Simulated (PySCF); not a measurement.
A molecule has these computed properties:

dipole moment (CAM-B3LYP/def2-TZVPD, PySCF; gas phase, geometry B3LYP-D3(BJ)/def2-TZVPD): 4.11 D
dipole moment (r2SCAN/def2-TZVPD, PySCF; gas phase, geometry PBE-D3(BJ)/def2-TZVPD): 3.65 D
mean static polarisability (PBE/def2-TZVPD, PySCF; gas phase, geometry B3LYP-D3(BJ)/def2-TZVPD): 112 bohr³
mean static polarisability (ωB97X/def2-TZVPD, PySCF; gas phase, geometry B3LYP-D3(BJ)/def2-TZVPD): 128 bohr³
dipole moment (ωB97X/def2-TZVPD, PySCF; gas phase, geometry B3LYP-D3(BJ)/def2-TZVPD): 3.80 D
dipole moment (PBE/def2-TZVPD, PySCF; gas phase, geometry B3LYP-D3(BJ)/def2-TZVPD): 3.52 D
mean static polarisability (r2SCAN/def2-TZVPD, PySCF; gas phase, geometry PBE-D3(BJ)/def2-TZVPD): 112 bohr³
mean static polarisability (CAM-B3LYP/def2-TZVPD, PySCF; gas phase, geometry B3LYP-D3(BJ)/def2-TZVPD): 104 bohr³

Q: Which substance is it?
A) HfO (SMILES [O]=[Hf])
B) ClO2W (SMILES [O]=[W](=[O])[Cl], multiplicity 2)
C) Cl3Sc (SMILES [Cl][Sc]([Cl])[Cl])
D) OSc (SMILES [O]=[Sc], multiplicity 2)

A: D, OSc (SMILES [O]=[Sc], multiplicity 2). The others differ: HfO (SMILES [O]=[Hf]) has mean static polarisability 86.1 bohr³ (PBE/def2-TZVPD, PySCF) and mean static polarisability 88.4 bohr³ (r2SCAN/def2-TZVPD, PySCF; gas phase, geometry PBE0-D3(BJ)/def2-TZVPD); ClO2W (SMILES [O]=[W](=[O])[Cl], multiplicity 2) has mean static polarisability 57.8 bohr³ (ωB97X/def2-TZVPD, PySCF; gas phase, geometry B3LYP-D3(BJ)/def2-SVP) and mean static polarisability 61.1 bohr³ (PBE/def2-TZVPD, PySCF; gas phase, geometry B3LYP-D3(BJ)/def2-SVP); Cl3Sc (SMILES [Cl][Sc]([Cl])[Cl]) has dipole moment 0.00 D (CAM-B3LYP/def2-TZVPD, PySCF; gas phase, geometry ωB97X-D3(BJ)/def2-SVP) and mean static polarisability 75.0 bohr³ (CAM-B3LYP/def2-TZVPD, PySCF; gas phase, geometry ωB97X-D3(BJ)/def2-SVP).
